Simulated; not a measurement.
Polymorphs of ZrB$_{2}$, each relaxed with the unnamed program at the PBEsol level (PAW):

A: P6/mmm
a = b = 3.155 Å, c = 3.507 Å, α = β = 90.00°, γ = 120.00°

```
atom  site  symmetry       x       y       z
----  ----  --------  ------  ------  ------
Zr      1a     6/mmm  0.0000  0.0000  0.0000
B       2d      -6m2  0.3333  0.6667  0.5000
```

B: MoSi2 or CaC2 type (I4/mmm)
a = 3.424 Å, b = 3.424 Å, c = 6.278 Å, α = 90.00°, β = 90.00°, γ = 90.00°

| atom | site | symmetry | x | y | z |
|---|---|---|---|---|---|
| Zr | 2a | 4/mmm | 0.0000 | 0.0000 | 0.0000 |
| B | 4e | 4mm | 0.0000 | 0.0000 | 0.3758 |

**Question.** Order them by energy per atom at 0 K (lowest first) at the level PBEsol.

**Answer.** A (+0 meV/atom), B (+1164 meV/atom)

Constructed cells (a structure type filled with these elements, in neither database checked): B. Not the usual ambient phase: B. All cells were relaxed under the symmetry of their starts (and spin orders); stability against distortions was not tested throughout. Rows with no word on spin ran without spin polarisation. Scalar-relativistic: spin–orbit coupling is off unless named, which matters more the heavier the elements.

Energies hold the estimated change up to a 700 eV cutoff; steps of a few meV lie near the error of the meshes.

Potentials: the earlier of the program's two PAW sets. The files were generated under PBE; for other functionals the program regenerates the frozen cores, and for LDA and PBEsol the local potential too.
